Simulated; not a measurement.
## Profile along the N–V line in VN (rock salt)

VN (rock salt)

```xyz
2
Lattice="0.0000 2.0514 2.0514 2.0514 0.0000 2.0514 2.0514 2.0514 0.0000" Properties=species:S:1:pos:R:3 pbc="T T T"
N      0.0000     0.0000     0.0000
V      2.0514     2.0514     2.0514
```

Fields along a shortest N–V line of a {100} plane (2.05 Å), from N to V, interpolated on the slice's grid (step about 0.1 Å). Computed with r2SCAN (plane waves to 500 eV, PAW, scalar-relativistic). k mesh 19×19×19. Inside the PAW spheres the values are not all-electron values, and peaks at nuclei hang on which shells count as valence. Relaxed VN ends ferromagnetic. VN was relaxed with its symmetry unable to fall. Other magnetic orders were not checked, so this need not be the ground state.

| distance from N (Å) | valence electron density (e/Å³) | spin density, up minus down (e/Å³) | electron localisation function | ELF of the up spins | ELF of the down spins |
|---|---|---|---|---|---|
| 0.00 | 3.46 | -0.01 | x | x | x |
| 0.10 | 3.52 | -0.01 | x | x | x |
| 0.20 | 3.56 | -0.01 | x | x | x |
| 0.31 | 3.39 | -0.01 | x | x | x |
| 0.41 | 2.90 | 0.00 | 0.65 | 0.65 | 0.65 |
| 0.51 | 2.23 | 0.00 | 0.77 | 0.77 | 0.77 |
| 0.61 | 1.61 | 0.00 | 0.81 | 0.81 | 0.81 |
| 0.72 | 1.15 | 0.00 | 0.79 | 0.79 | 0.80 |
| 0.82 | 0.84 | 0.00 | 0.68 | 0.67 | 0.68 |
| 0.92 | 0.66 | 0.00 | 0.42 | 0.42 | 0.43 |
| 1.02 | 0.57 | 0.01 | 0.19 | 0.19 | 0.19 |
| 1.13 | 0.63 | 0.01 | 0.12 | 0.12 | 0.12 |
| 1.23 | 0.92 | 0.01 | 0.18 | 0.17 | 0.19 |
| 1.33 | 1.69 | 0.02 | 0.35 | 0.34 | 0.38 |
| 1.44 | 3.15 | 0.04 | 0.56 | 0.54 | 0.59 |
| 1.54 | 5.39 | 0.10 | 0.69 | 0.67 | 0.72 |
| 1.64 | 8.27 | 0.18 | 0.74 | 0.73 | 0.76 |
| 1.74 | 11.37 | 0.29 | x | x | x |
| 1.84 | 14.12 | 0.39 | x | x | x |
| 1.95 | 16.01 | 0.46 | x | x | x |
| 2.05 | 16.68 | 0.49 | x | x | x |

x: too close to a nucleus for the ELF to mean much.

Density on the N–V line (2.05 Å) at its midpoint: 0.57 e/Å³. ELF at that point: 0.19.
